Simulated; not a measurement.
RbGdSe₂:
```
RbGdSe2
1.0
    2.14696     1.23955     7.98701
   -2.14696     1.23955     7.98701
    0.00000    -2.47910     7.98701
Se Gd Rb
2 1 1
Cartesian
  0.00000   0.00000   5.56149
  0.00000   0.00000  18.39955
  0.00000   0.00000  11.98052
  0.00000   0.00000   0.00000
```
Starting moments (μB, in the order of the atoms Se Se Gd Rb): 0.0 0.0 7.0 0.0.

Relaxed with PBE. Special points in fractions of this cell's reciprocal vectors: Γ (0.000, 0.000, 0.000); T (0.500, 0.500, 0.500); H2 (0.817, 0.183, 0.500); H0 (0.500, -0.183, 0.183); L (0.500, 0.000, 0.000); S0 (0.341, -0.341, 0.000); S2 (0.659, 0.000, 0.341); F (0.500, 0.000, 0.500).

Question: List the band energies nearest the valence-band maximum at these points for PBE (plane waves, PAW).

Answer: In eV from the valence-band maximum; about four levels below and three above (degenerate sets whole), none deeper than 8.9 eV; points with the same levels are listed once.

| k | below | above |
|---|---|---|
| Γ ↑ | -1.72 -1.72 -0.28 0.00 0.00 | 2.69 2.79 2.79 |
| T ↑ | -1.68 -1.68 -1.10 -0.10 -0.10 | 2.82 2.82 2.94 |
| H2 ↑ | -2.04 -1.32 -1.32 -1.20 | 2.98 3.64 3.84 |
| L ↑ | -1.49 -1.43 -1.13 -0.82 | 2.13 4.11 4.11 |
| S0 ↑ | -2.06 -1.34 -1.31 -1.19 | 3.00 3.72 3.77 |
| F ↑ | -1.61 -1.57 -0.75 -0.72 | 1.78 4.04 4.22 |
| Γ ↓ | -1.57 -1.57 -0.60 -0.34 -0.34 | 1.29 1.36 1.36 |
| T ↓ | -1.53 -1.53 -1.34 -0.42 -0.42 | 1.28 1.36 1.36 |
| H2 ↓ | -1.92 -1.28 -1.27 -1.15 | 1.33 1.33 1.34 |
| L ↓ | -1.35 -1.33 -1.22 -0.92 | 1.32 1.33 1.34 |
| S0 ↓ | -1.93 -1.30 -1.27 -1.15 | 1.33 1.33 1.34 |
| F ↓ | -1.51 -1.43 -0.87 -0.82 | 1.32 1.33 1.34 |

Space group R-3m. The workflow started from an entry of the Crystallography Open Database (COD, 153 K). Whether it is the stable phase at ambient conditions was not checked. The PBE relaxation kept the symmetry of its start; its stability against distortions is not shown here. The levels are those of the ferromagnetic state, which is not the lowest found: of 4 collinear orders compared on coarse meshes, two antiferromagnetic ones in doubled cells came out slightly lower (-5886.1848 against -5886.1837 eV/atom), with gaps of 1.49 eV against 1.29 eV. The 4f shell is in the valence, and the state reached may lie above the lowest one. No Hubbard U is applied. Spin–orbit coupling is left out wherever it is not named.

Potentials: the later of the program's two PAW sets.
